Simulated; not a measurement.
Computed with an electronic-structure code (plane waves, PAW, 600 eV cutoff): LDA, scalar-relativistic, no spin polarisation, 10×10×4 k-mesh, Gaussian smearing of 0.05 eV; PAW files: the program's generated set soft_2.

A crystal of composition XSe, relaxed at this level of theory, gives this pattern between 10° and 80°.

Cu Kα1 powder pattern (kinematic, no thermal factors).
2θ (°) (relative intensity): 22.43 (12), 24.44 (51), 26.94 (13), 33.41 (100), 42.25 (4), 43.01 (34), 45.78 (9), 49.03 (11), 50.08 (8), 51.48 (2), 52.57 (14), 55.52 (24), 61.87 (1), 64.05 (1), 64.62 (21), 68.10 (7), 69.27 (2), 70.18 (6), 72.70 (23), 76.72 (10), 78.30 (1), 78.83 (6)

**Question.** Which lattice and cell does the pattern come from?

**Answer.** Hexagonal, space group P6_3/mmc (No. 194), a = 4.203 Å, b = 4.203 Å, c = 7.922 Å, α = 90.00°, β = 90.00°, γ = 120.00°. The line positions fix the lattice at most, not the space group, and lines under 1 % of the strongest aren't listed; this is the group of the computed cell.

A compound XSe has these computed properties.

```json
{"Band gap": "zero (metallic)", "Density of states at the Fermi level": "0.76 states/(eV·atom)", "f electrons (orthogonalised atomic orbitals)": "X 0.46", "Formation energy from the elements (0 K, uncorrected)": "-1.77 eV/atom"}
```

Sites: X on 2a, Se on 2c.

**Question.** Which element is X?
A. Th
B. Ra
C. Ac
D. Fr

**Answer.** C. X is Ac, so the compound is AcSe.

The cell came from substitution into a structure type; whether the compound takes it is for experiment to say.

These numbers lack spin–orbit coupling.

Timing: the LDA single point behind this (4 atoms in its input) took 64 s of wall time on 4 threads of Arm Neoverse N1, with a peak memory of 1.3 GiB. Command: `dft run input.yaml --threads 4 --pin off --max-ram 4096MiB --backend cpu --events-out ev --progress --plain --runs-dir out`. The host was shared with other jobs. The program was a development build.
